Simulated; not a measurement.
Values for one crystal, relaxed and computed with PBEsol in a plane-wave PAW code; other levels are named.

| Item | Value |
|---|---|
| Volume per atom | 12.56 Å³ |
| Band gap | 0.31 eV (indirect) |
| Elastic constants (relaxed ions, GPa) | C11 = 335, C12 = 39.8, C13 = 65.6, C33 = 313, C44 = 169 |
| Electron effective mass | 0.19, 0.32, 0.32 mₑ (principal values) |
| Young's modulus | 336 GPa |
| HSE06 gap on the PBEsol cell | 0.90 eV |
| Mechanical stability | stable (all eigenvalues of C positive) |

**Question.** Which of these materials gives this?
A. CdTe, P6_222 (Cd on 3d, Te on 3c)
B. BAs, P6_222 (B on 3d, As on 3c)
C. SiBCN, P3m1 (B on 1b, Si on 1c, C on 1b, N on 1c)
D. B4C, Cm (Pearson symbol mS30)

**Answer.** B, BAs, P6_222 (B on 3d, As on 3c)

The start of the workflow was typed in or built on a structure type; neither database checked (COD, Materials Project) lists it. It is not the phase usual at ambient conditions (space group No. 216). Symmetry was held in the PBEsol relaxation; of distortions, only those at the zone centre were tested. Its formation energy is positive at this level, so the cell may be metastable or incomplete. Spin–orbit coupling is left out wherever it is not named.

Potentials: the earlier of the program's two PAW sets. The files were generated under PBE; for other functionals the program regenerates the frozen cores, and for LDA and PBEsol the local potential too.
